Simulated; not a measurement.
In plane-wave PAW PBE, BaO$_{2}$ in the MoSi2 or CaC2 type structure (I4/mmm) relaxes to a = 3.835 Å, c = 6.923 Å. Against the elements it lies at -1.87 eV/atom, with no fitted shifts.

It is gapped at this level: 2.31 eV (direct). The valence maximum lies at M and the conduction minimum at M. The electron mass is 0.45, 0.45, 1.6 mₑ (principal values).

The bulk modulus is 65.1 GPa.

The workflow started from an entry of the Crystallography Open Database (COD). Whether it is the stable phase at ambient conditions was not checked. Symmetry was held in the PBE relaxation; its stability against distortions is not shown here. The references are the lowest solids computed at this level, not always the standard phases (solids in place of the gases). Scalar-relativistic: spin–orbit coupling is off unless named, which matters more the heavier the elements.

Potentials: the later of the program's two PAW sets.
